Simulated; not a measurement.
Be$_{12}$W in space group I4/mmm (No. 139; Be on 8i, Be on 8f, Be on 8j, W on 2a) at seven volumes, r²SCAN (plane waves, PAW), shape and atoms relaxed at each. One row is withheld.

```
V (Å³/atom)  P (GPa)
-----------  -------
7.601          16.53
7.851          10.24
8.102           4.77
8.352           0.00
8.603              ?
8.854          -7.81
9.104         -10.99
```

Question: Fit the shown pressures and predict the withheld one.

Answer: Third-order Birch–Murnaghan: P = (3/2)B₀(x^(7/2) − x^(5/2))[1 + (3/4)(B′ − 4)(x − 1)] with x = (V₀/V)^(2/3). Least squares on the six rows gives V₀ = 8.352 Å³/atom, B₀ = 148.5 GPa, B′ = 3.54. At V = 8.603, x = 0.9805 and P = -4.17 GPa. The run itself gave -4.17 GPa.

The workflow started from a Materials Project entry (that database holds measured and hypothetical structures alike); the Crystallography Open Database copy checked does not list it. Whether it is the stable phase at ambient conditions was not checked. Symmetry was held in the r²SCAN relaxation; its stability against distortions is not shown here. No spin polarisation was allowed. Spin–orbit coupling is left out wherever it is not named.

Potentials: the later of the program's two PAW sets.
